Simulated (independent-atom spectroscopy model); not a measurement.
Lu₅Si₃: electron backscattering and penetration

Material: Lu₅Si₃, density 8.907 g/cm³ (from a cell in the Crystallography Open Database). Monte Carlo simulation with 6000 electron tracks, free-atom Dirac elastic cross sections and the Joy-Luo stopping power; no straggling, secondaries or channelling.

Beam tilt 60° from the normal.

```tsv
beam (keV)	backscatter coefficient	mean exit energy / beam energy	depth holding 99 % of tracks (nm)	median deposition depth (nm)	radius holding 90 % of exits (nm)
3	0.57	0.77	60	13	34
7	0.59	0.80	200	48	110
50	0.64	0.83	4400	1100	2400
```

Run: 1.3 s of CPU time on 1 thread of Intel(R) Xeon(R) Processor @ 2.60GHz (shared host), peak memory 0.87 GiB.
